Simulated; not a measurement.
The relaxed structure here is a generated cell of Pb: the first start was made by placing the elements on the sites of a structure type, and the end was not matched to a known phase here, so it may be hypothetical. Known forms of Pb include space group No. 225.

A relaxed structure of Pb. Space group P6/mmm (No. 191), AFLOW prototype A_hP1_191_a (A_f, as in Sn). Calculation: PBEsol (plane waves to 420 eV, PAW, scalar-relativistic).

Space group P6/mmm (No. 191); a = b = 3.347 Å, c = 3.205 Å, α = β = 90.00°, γ = 120.00°

```json
[
 {"atom": "Pb", "site": "1a", "symmetry": "6/mmm", "x": "0.0000", "y": "0.0000", "z": "0.0000"}
]
```

```json
{
  "volume_per_atom": "31.09 Å³",
  "density": "11.07 g/cm³",
  "band_gap": "no gap (metallic)",
  "Density of states at the Fermi level": "about 0.54 states/eV/atom (0.05 eV Fermi–Dirac broadening, 16×16×15 k-mesh)",
  "shortest_distances": "Pb–Pb 3.20 Å",
  "k-mesh": "16×16×15"
}
```

No spin polarisation in the result.

The run could not lose the symmetry of its start: the end is stationary, and may be a saddle point rather than a minimum.
